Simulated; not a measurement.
YHSe in 5 trial structures

YHSe was placed in 5 structures, borrowed from other compounds or built from prototypes, and relaxed with PBEsol and then r2SCAN+rVV10 in a PAW code, symmetry kept. Energies are static, from a final single point; gaps are the least over its mesh and special points. Simulated, non-magnetic, generated structures, which need not be known phases.

```csv
start,ends in,volume (Å³/atom),"energy, r2SCAN+rVV10 (meV/atom)","gap, r2SCAN+rVV10 (eV)",shaken (PBEsol)
CaClF type (No. 129),P4/mmm,22.59,101,0.56,falls 145 meV
CrClO type (No. 59),Pmmn,22.62,116,1.38,falls 305 meV
NaSnP type (No. 186),P6_3mc,20.10,0,1.93,returns (6 atoms)
AlClO type (No. 59),Pmmn,22.62,116,1.38,falls 134 meV
YOF type (No. 166),R-3m,22.06,109,1.12,returns (6 atoms)
```
Energies count from the lowest cell; the last column tells what a randomly displaced small cell does when relaxed without symmetry, which tests only the distortions that fit it.

Of the symmetric cells the lowest is the one started from NaSnP type (No. 186), which ends in P6_3mc (No. 186), 101 meV an atom below the next (CaClF type (No. 129)). With PBEsol alone and the shaken cells counted, the lowest of the cells computed is the shaken one from CrClO type (No. 59) (P4/nmm), about 180 meV an atom below the lowest symmetric cell, that from NaSnP type (No. 186). Other structures, not tried here, could lie lower.

The start from AlClO type (No. 59) relaxes into the same structure as CrClO type (No. 59). The falls are PBEsol's, in meV an atom on the shaken cell's own mesh; a cell that falls isn't a minimum, and its place in the table may change once it distorts.

The cells in order of energy (the first three):
- NaSnP type (No. 186): P6_3mc, 20.10 Å³ an atom. Y is surrounded by 3 H at 2.33 Å and 4 Se at 2.80–2.82 Å; H is surrounded by 3 Y at 2.33 Å; Se is surrounded by 4 Y at 2.80–2.82 Å.
- CaClF type (No. 129): P4/mmm, 22.59 Å³ an atom. Around Y lie 2 H at 2.11 Å and 4 Se at 2.84 Å; around H lie 2 Y at 2.11 Å; around Se lie 4 Y at 2.84 Å.
- YOF type (No. 166): R-3m, 22.06 Å³ an atom. Y has 4 H at 2.21–2.56 Å and 3 Se at 2.73 Å; H has 4 Y at 2.21–2.56 Å; Se has 3 Y at 2.73 Å.

The lowest symmetric cell:
```xyz
6
Lattice="3.9574 0.0000 0.0000 -1.9787 3.4272 0.0000 0.0000 0.0000 8.8904" Properties=species:S:1:pos:R:3 pbc="T T T"
Y     0.0000    2.2848    3.0451
Y     1.9787    1.1424    7.4903
H     0.0000    0.0000   -0.9677
H     0.0000    0.0000    3.4775
Se    0.0000    2.2848    5.8422
Se    1.9787    1.1424    1.3970
```

Spin-orbit coupling is left out.

Wall-clock times with 6 atoms in the input: r2SCAN+rVV10 single point (5 runs), 19 to 49 s each; r2SCAN+rVV10 relaxation (5 runs), 74 s to 3.5 min each; PBEsol relaxation (10 runs), 21 s to 5.3 min each. They ran on 2 threads of various Arm Neoverse and Intel Xeon processors. Launch command: `dft run input.yaml --threads 2 --pin off --max-ram 2211MiB --backend cpu --events-out ev --progress --plain --runs-dir out`. The times give a sense of scale, and aren't a controlled comparison. The hosts were shared, so the times are rough. The program was a development build.
